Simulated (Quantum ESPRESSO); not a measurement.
Field gradients of BPO4 from PBE PAW (JTH datasets; density from pw.x of a modified build of Quantum ESPRESSO, gradients reconstructed from it by a script). The input of pw.x:

```
&CONTROL
  calculation = 'scf'
  prefix = 'x'
  pseudo_dir = './pseudo'
  outdir = './out'
  tprnfor = .true.
/
&SYSTEM
  ibrav = 0
  nat = 6
  ntyp = 3
  ecutwfc = 45
  ecutrho = 180
  occupations = 'fixed'
  nbnd = 20
/
&ELECTRONS
  conv_thr = 1e-11
/
ATOMIC_SPECIES
B 10.810 B.GGA_PBE-JTH.UPF
P 30.974 P.GGA_PBE-JTH.UPF
O 15.999 O.GGA_PBE-JTH.UPF
CELL_PARAMETERS angstrom
   -2.193639200000     2.193639200000     3.260264000000
    2.193639200000    -2.193639200000     3.260264000000
    2.193639200000     2.193639200000    -3.260264000000
ATOMIC_POSITIONS crystal
B      0.250000000000     0.750000000000     0.500000000000
P      0.000000000000     0.000000000000     0.000000000000
O      0.270536807200     0.386897177400     0.403411454900
O      0.613102822600     0.016514277500     0.883639629800
O      0.983485722500     0.867125352300     0.596588545100
O      0.132874647700     0.729463192800     0.116360370200
K_POINTS automatic
7 7 7 0 0 0
```
The cell was made here from a computed Materials Project entry: strained by -2 % along the unique axis and by +1 % across it, atoms relaxed (PBE without dispersion, pw.x of Quantum ESPRESSO, symmetry kept). The parent is BPO4 in I-4; whether this form has been observed was not checked. Stability against distortions was not tested.

Vzz is the sum of three terms, each taken along its main axis: the smooth valence density, the ions (nucleus and frozen core) with the augmentation charges of all other spheres, and the all-electron minus smooth density in the atom's own sphere. The split hangs on the datasets.  Cores are frozen. Against all-electron runs on small test molecules, this scheme's |Vzz| missed by −2 to +6 % on O.

```json
[
 {"site": "O (atoms 3, 4, 5, 6)", "smooth valence density": "-0.373", "ions and other spheres": "0.689", "own sphere": "…", "Vzz (a.u.)": "…"}
]
```

Problem. What belongs in the gaps?

Solution. 
- O (atoms 3, 4, 5, 6), own sphere: 0.943
- O (atoms 3, 4, 5, 6), Vzz (a.u.): 1.259
